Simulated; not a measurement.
### Question
WO$_{3}$ (ReO3 type, space group No. 221) is relaxed with DFT-r²SCAN with PAW potentials. What lattice parameters of the conventional cell result?

### Answer
a = 3.796 Å.

### Question
Is it a metal or does it have a gap at this level?

### Answer
A gap of 0.94 eV, indirect.

Space group Pm-3m (ReO3 type). The cell is a constructed one: a structure type filled with these elements; the Crystallography Open Database copy checked does not list it. COD files the formula under space group No. 2, 14, 62, 129, 130, 191, so this cell is another polymorph or a model. Whether it is the stable phase at ambient conditions was not checked. Symmetry was held in the r²SCAN relaxation; its stability against distortions is not shown here. The run is not spin-polarised. No Hubbard U is applied. Spin–orbit coupling is left out wherever it is not named.

Potentials: the later of the program's two PAW sets.
